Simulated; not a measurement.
KHgAs:
```xyz
6
Lattice="4.6103 0.0000 0.0000 -2.3052 3.9927 0.0000 0.0000 0.0000 10.2458" Properties=species:S:1:pos:R:3 pbc="T T T"
K      0.0000     0.0000     5.1229
K      0.0000     0.0000     0.0000
Hg     2.3052     1.3309     2.5615
Hg     0.0000     2.6618     7.6844
As     2.3052     1.3309     7.6844
As     0.0000     2.6618     2.5615
```

Relaxed with PBE.

Map the valence electron density (e/Å³), cut off at 1 on the plane through (0.000, 0.000, 0.500) spanned by u = [0, 0, 1] and v = [1, -1, 0] in lattice vectors, from DFT-PBE with PAW potentials.

x is the fraction of u, y of v (the angle between them is 90°; rows are the nearest grid lines); atoms in the plane: K at (0.00, 0.00), K at (0.50, 0.00), Hg at (0.75, 0.67), Hg at (0.25, 0.33), As at (0.25, 0.67), As at (0.75, 0.33).
```
|9999300000000000399999930000000000039999|
|9998200000000000289999820000000000028999|
|9994100000000000149999410000000000014999|
|4321000000000000012332100000000000001234|
|0000000111111100000000000011222110000000|
|0000011245654211000000000137999731000000|
|0000012479997421000000001279999972100000|
|0000124999999942100000001599999995100000|
|0000124999999942100000002699999996200000|
|0000013599999531000000001399999993100000|
|0000012469996421000000001259999952100000|
|0000001233433210000000000123454321000000|
|0000001234543210000000000123343321000000|
|0000012599999521000000001246999642100000|
|0000013999999931000000001359999953100000|
|0000026999999962000000012499999994210000|
|0000015999999951000000012499999994210000|
|0000012799999721000000001247999742100000|
|0000001379997310000000001124565421100000|
|0000000112221100000000000011111110000000|
|4321000000000000012332100000000000001234|
|9994100000000000149999410000000000014999|
|9998200000000000289999820000000000028999|
|9999300000000000399999930000000000039999|
```
Scale: ten equal steps from 0.013 (start of '0') to 1.00 (end of '9'), in the order '0123456789'; x runs from 0.000 to 1.00, y from 0.000 (bottom) to 1.00 (top).

The density is the valence pseudo-density with augmentation charge, so density and ELF within about 1 Å of a nucleus are not all-electron values.

Space group P6_3/mmc. The workflow started from a Materials Project entry (that database holds measured and hypothetical structures alike); the Crystallography Open Database files this formula in space group No. 194, but the cells were not matched. Whether it is the stable phase at ambient conditions was not checked. Symmetry was held in the PBE relaxation; of distortions, only those at the zone centre were tested. Spin–orbit coupling is left out wherever it is not named.

Potentials: the later of the program's two PAW sets.
